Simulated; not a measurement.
Here is the system:

V₂O₅:
```cif
data_O10V4
_chemical_formula_sum 'V4 O10'
_space_group_name_H-M_alt 'P21/m'
_space_group_IT_number 11
_space_group_name_Hall '-P 2yb'
_cell_length_a 6.27235
_cell_length_b 3.53289
_cell_length_c 7.13343
_cell_angle_alpha 90.000
_cell_angle_beta 90.344
_cell_angle_gamma 90.000
loop_
_atom_site_label
_atom_site_type_symbol
_atom_site_symmetry_multiplicity
_atom_site_Wyckoff_symbol
_atom_site_fract_x
_atom_site_fract_y
_atom_site_fract_z
_atom_site_occupancy
V1 V 2 e 0.25770 0.75000 0.27870 1
V2 V 2 e 0.19566 0.25000 0.90059 1
O1 O 2 e 0.26109 0.25000 0.19325 1
O2 O 2 e 0.03677 0.25000 0.70238 1
O3 O 2 e 0.56093 0.75000 0.17559 1
O4 O 2 e 0.85341 0.25000 0.03254 1
O5 O 2 e 0.67849 0.25000 0.50971 1
```

This is the r²SCAN+D4-relaxed structure.

**Question.** All from DFT-r²SCAN+D4 with PAW potentials, unless another level is named. Give the Bader charges.

**Answer.** V +2.31 to +2.33, O -1.14 to -0.65 e.

Space group P2_1/m. The first step of the workflow began from a Materials Project structure, measured or hypothetical; the Crystallography Open Database copy checked does not list it. COD files the formula under space group No. 31, 59, so this cell is another polymorph or a model. Whether it is the stable phase at ambient conditions was not checked. The r²SCAN+D4 relaxation kept the symmetry of its start; its stability against distortions is not shown here. The run is not spin-polarised. No Hubbard U is applied.

Potentials: the later of the program's two PAW sets.
